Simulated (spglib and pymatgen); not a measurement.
## BPO4 in I-4

```cif
data_B2O8P2
_chemical_formula_sum 'B2 P2 O8'
_space_group_name_H-M_alt 'I-4'
_space_group_IT_number 82
_space_group_name_Hall 'I -4'
_cell_length_a 4.34384
_cell_length_b 4.34384
_cell_length_c 6.65360
_cell_angle_alpha 90.000
_cell_angle_beta 90.000
_cell_angle_gamma 90.000
loop_
_atom_site_label
_atom_site_type_symbol
_atom_site_symmetry_multiplicity
_atom_site_Wyckoff_symbol
_atom_site_fract_x
_atom_site_fract_y
_atom_site_fract_z
_atom_site_occupancy
B1 B 2 d 0.50000 0.00000 0.25000 1
P1 P 2 a 0.00000 0.00000 0.00000 1
O1 O 8 g 0.25814 0.13866 0.12668 1
```

**Question.** Describe the stacking of atomic layers parallel to (101) and the surface mesh of an ideal cut.

**Answer.** Surface mesh 4.344 Å × 4.528 Å, angle 118.7°, area 17.26 Å². The stacking repeats (up to a lateral shift) every 3.637 Å. Layers (atoms within 0.1 Å grouped), per mesh:

```tsv
layer	height (Å)	atoms	gap to next (Å)
1	0.00	O	1.30
2	1.30	O B	0.46
3	1.76	O	0.50
4	2.26	P O	1.38
```

Structure: Materials Project mp-3589, relaxed with DFT. Analysis: spglib and pymatgen, 0.01 Å.
